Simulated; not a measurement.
## How far is this HfNb2Si2O2 from the hull?

All numbers below come from DFT PBE, scalar-relativistic, plane waves, PAW. Settings: cutoff 420 eV, Γ-centred meshes spaced at most about 0.3 Å⁻¹, and about 0.25 Å⁻¹ or finer for metals (2π included), Gaussian smearing. No spin polarisation.

Energies over the elements count from the elements' standard structures at the same level (O₂ as a molecule), with no fitted energy shifts.

These are static total energies at zero pressure. Spin–orbit coupling, which can matter for Hf, is left out. A magnetic state wasn't ruled out in cells without spin, among them HfNb2Si2O2 I4/mmm.

The competitors are the elements and 27 reference phases of this chemical system (from databases or known types, among them Hf2Si, Hf3Si2, Hf5Si3, HfNb, HfNbO4, HfO2, HfO3, HfSi), relaxed at the same level; some compounds that the Crystallography Open Database lists (SiO3) aren't among them, so the margin is a lower bound.

The candidate was reached from: random cell.

```xyz
7
Lattice="-2.0492 2.0492 5.9934 2.0492 -2.0492 5.9934 2.0492 2.0492 -5.9934" Properties=species:S:1:pos:R:3 pbc="T T T"
Hf    0.0000    0.0000    0.0000
Nb    0.0000    2.0492    2.9967
Nb    2.0492    0.0000    2.9967
Si    0.0000    0.0000    7.1393
Si    0.0000    0.0000    4.8474
O     0.0000    0.0000    9.8605
O     0.0000    0.0000    2.1262
```

**Question.** Is it stable, and against what?

**Answer.** Not stable. Its formation energy is -0.945 eV/atom. The lowest competing mixture at this composition is this:

| phase | space group | source | share of atoms | ΔE_f (eV/atom) |
| --- | --- | --- | --- | --- |
| HfO2 | P2_1/c (No. 14) | COD | 0.4286 | -3.461 |
| NbSi2 | P6_422 (No. 181) | COD | 0.2449 | -0.558 |
| Nb5Si3 | I4/mcm (No. 140) | COD | 0.3265 | -0.688 |

The mixture lies at -1.845 eV/atom, and the candidate lies at least 0.90 eV/atom above it. The candidate matches no cell in the subsets of the Crystallography Open Database and the Materials Project at hand. A phase this far over the hull is unlikely to be made. It holds Si–Si pairs (shortest 2.29 Å).
